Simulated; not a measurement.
BP:
```xyz
4
Lattice="3.0656 0.0000 0.0000 -1.5328 2.6549 0.0000 0.0000 0.0000 5.0784" Properties=species:S:1:pos:R:3 pbc="T T T"
B      0.0000     0.0000     0.0000
B      0.0000     0.0000     2.5392
P      0.0000     1.7700     1.2696
P      1.5328     0.8850     3.8088
```

Relaxed with PBE. Special points in fractions of this cell's reciprocal vectors: Γ (0.000, 0.000, 0.000); M (0.500, 0.000, 0.000); K (0.333, 0.333, 0.000); A (0.000, 0.000, 0.500); L (0.500, 0.000, 0.500); H (0.333, 0.333, 0.500).

Question: List the band energies nearest the Fermi level at these points for PBE in a plane-wave PAW code.

Answer: In eV from the Fermi level; about four levels below and three above (degenerate sets whole), none deeper than 8.9 eV; points with the same levels are listed once.

```json
[
 {"k": "Γ", "below": "-1.16 -1.16", "above": "0.15 1.09 1.09"},
 {"k": "M", "below": "-7.39 -6.71 -5.91 -4.28", "above": "0.59 0.93 0.95"},
 {"k": "K", "below": "-5.19 -5.19 -4.61 -4.61 -4.37", "above": "4.51 7.55 7.55"},
 {"k": "A", "below": "-0.17 -0.17 -0.17 -0.17", "above": "3.63 3.63 3.63 3.63"},
 {"k": "L", "below": "-2.20 -2.20 -0.50 -0.50", "above": "2.80 2.80 6.54 6.54"},
 {"k": "H", "below": "-7.79 -7.79 -0.03 -0.03", "above": "0.26 0.26 2.32 2.32"}
]
```

Space group P6_3/mmc (NiAs type). The cell is a constructed one: a structure type filled with these elements; neither database checked (COD, Materials Project) lists it. It is not the phase usual at ambient conditions (space group No. 216). It is a metal in this calculation. The Fermi level used is that of a 15×15×8 k-mesh with 0.05 eV Gaussian smearing, 11.63 eV on the code's own scale; a 23×23×12 mesh gives 11.53 eV, which would put the pair at H listed just below the Fermi level above it. Symmetry was held in the PBE relaxation; whether a distortion lowers the energy is not shown.

Potentials: the earlier of the program's two PAW sets.
